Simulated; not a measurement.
Structures of InSnBr$_{3}$: which is lowest?

Plane-wave DFT with scalar-relativistic PAW potentials, cutoff 420 eV, Γ-centred meshes chosen by cell and gap, Gaussian smearing with energies taken to zero width. Every cell was relaxed (cell and atoms) in a run of its own, within the symmetry of its start. Functional: PBE.

Relaxed structures (starts from databases or built by putting these elements on another compound's sites):
A. P4mm, 5 atoms in the computed cell, a = 5.910 Å, c = 6.042 Å; sites (symmetry × multiplicity) In 4mm × 1, Sn 4mm × 1, Br 2mm. × 2 + 4mm × 1; start: built
B. I4mm, 5 atoms in the computed cell, a = 5.964 Å, c = 12.251 Å; sites (symmetry × multiplicity) In 4mm × 2, Sn 4mm × 2, Br 2mm. × 4 + 4mm × 2; start: built

Question: Rank them by energy. Could pressure change the order?

Answer:
```tsv
structure	group	E − E(lowest) (meV/atom)	V (Å³/atom)	gap on mesh (eV)
A	P4mm	0.0	42.21	0.91
B	I4mm	15.6	43.58	1.73
```

A is lowest, 16 meV/atom under B. The lowest is also the densest of these, so pressure wouldn't bring one of the others in at first order. Other structures may lie lower than all of these, and vibrations aren't counted.

Of two timed runs behind this (PBE cell relaxation; inputs of 5 atoms), the shorter took 18 s of wall time and the longer 77 s, on one thread of AMD EPYC 9R45 (Zen 5). Launch command: `dft run input.yaml --threads 1 --pin off --max-ram 2560MiB --backend cpu --events-out ev --progress --plain --runs-dir out`. The hosts were shared, and the program was a development build.
